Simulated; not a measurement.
Here is the system:

Al₂ZnSe₄:
```
CELL_PARAMETERS angstrom
     -2.75819     2.75819     5.41354
      2.75819    -2.75819     5.41354
      2.75819     2.75819    -5.41354
ATOMIC_POSITIONS crystal
  Al 0.25000 0.75000 0.50000
  Al 0.50000 0.50000 0.00000
  Zn 0.00000 0.00000 0.00000
  Se 0.39988 0.89224 0.02497
  Se 0.10776 0.13273 0.50764
  Se 0.86727 0.37491 0.97503
  Se 0.62509 0.60012 0.49236
```

This is the PBEsol-relaxed structure. Cartesian axes are those of the cell as given.

**Question.** All from PBEsol in a plane-wave PAW code, unless another level is named. Give the formation energy from the elements (no fitted shifts).

**Answer.** -0.79 eV/atom.

**Question.** And the electron effective mass?

**Answer.** 0.16, 0.16, 0.28 mₑ (principal values).

**Question.** Give the hole effective mass, band 2 of 2 at the edge.

**Answer.** 0.18 along x, 0.76 along z (mₑ).

**Question.** What about the weight of the conduction-edge state by species (Voronoi cells)?

**Answer.** Se 53 %, Al 27 %, Zn 21 %.

Space group I-4. The first step of the workflow began from a Materials Project structure, measured or hypothetical; the Crystallography Open Database files this formula in space group No. 82, but the cells were not matched. Whether it is the stable phase at ambient conditions was not checked. The PBEsol relaxation kept the symmetry of its start; its stability against distortions is not shown here. The references are the lowest solids computed at this level, not always the standard phases. Spin–orbit coupling is left out wherever it is not named.

Potentials: the later of the program's two PAW sets.

Edges and masses are those of Kohn–Sham bands, whose gap is no quasiparticle gap.
